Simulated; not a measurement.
In plane-wave PAW PBE, ZrGeS in the tetragonal phase (P4/nmm; Zr on 2c, S on 2c, Ge on 2a) relaxes to a = 3.651 Å, c = 8.079 Å. Against the elements it lies at -1.16 eV/atom, with no fitted shifts.

Electronic character: metallic (no gap).

An equation-of-state fit gives a bulk modulus of 119 GPa.

The workflow started from an entry of the Crystallography Open Database (COD). Whether it is the stable phase at ambient conditions was not checked. The cell was relaxed with PBE under the symmetry of its start; its stability against distortions is not shown here. The run is not spin-polarised. The references are the lowest solids computed at this level, not always the standard phases. Scalar-relativistic: spin–orbit coupling is off unless named, which matters more the heavier the elements.

Potentials: the later of the program's two PAW sets.
